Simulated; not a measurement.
W2CH2O2:
```xyz
7
Lattice="2.9158 0.0000 0.0000 -1.4579 2.5252 0.0000 0.0000 0.0000 42.0000" Properties=species:S:1:pos:R:3 pbc="T T F"
H      0.0000     1.6834    17.1879
O      0.0000     1.6834    18.1746
W      1.4579     0.8417    19.6572
C      0.0000     0.0000    21.0000
W      0.0000     1.6834    22.3428
O      1.4579     0.8417    23.8254
H      1.4579     0.8417    24.8121
```
The layer is periodic in x and y and isolated along z.

Relaxed with PBE.

Problem. All from plane-wave PAW PBE, unless another level is named. Give the highest zone-centre frequency.

Solution. 3320 cm^-1.

Problem. And the dynamical stability at Γ?

Solution. no clearly imaginary mode.

Space group P-3m1 (M2XT2 MXene (fcc sites)-type). The layer was typed in or built on a layer type; whether it exists free-standing was not checked. The cell was relaxed with PBE under the symmetry of its start. The run is not spin-polarised. No Hubbard U is applied. As this level gives no gap, phonon frequencies hold no LO–TO term and depend on the k-mesh and smearing (Fermi–Dirac, 0.1 eV here). Spin–orbit coupling is left out wherever it is not named.

Potentials: the later of the program's two PAW sets.
